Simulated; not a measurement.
ZrSi:
Space group Cmcm (No. 63); a = 3.7056 Å, b = 9.8189 Å, c = 3.7178 Å, α = β = γ = 90.00°

```csv
atom,site,symmetry,x,y,z
Si,4c,m2m,0.0000,0.5786,0.2500
Zr,4c,m2m,0.0000,0.1453,0.7500
```
(The calculation used a cell of 4 atoms; values per cell refer to that cell.)

Relaxed at zero pressure with LDA (plane waves, PAW).

Question: The volume is raised by 9 % and shape and atoms relax at that volume. What pressure results, and how do the axes share the change?

Answer: -11.4 GPa; a 3.4 %, b 2.6 %, c 2.8 %; the energy rises by 58 meV/atom.

Question: Give the new structure.

Answer: 
Space group Cmcm (No. 63); a = 3.831 Å, b = 10.075 Å, c = 3.820 Å, α = β = γ = 90.00°

```tsv
atom	site	symmetry	x	y	z
Si	4c	m2m	0.0000	0.4205	0.2500
Zr	4c	m2m	0.0000	0.1440	0.2500
```

The phase is kept; no other phase was compared at this pressure.

The cell is a constructed one: a structure type filled with these elements; the Crystallography Open Database files this formula in space group No. 63, but the cells were not matched. Whether it is the stable phase at ambient conditions was not checked. The LDA relaxation kept the symmetry of its start; of distortions, only those at the zone centre were tested. The run is not spin-polarised. The volume moved by -25 % from the start of the relaxation.

Potentials: the later of the program's two PAW sets.
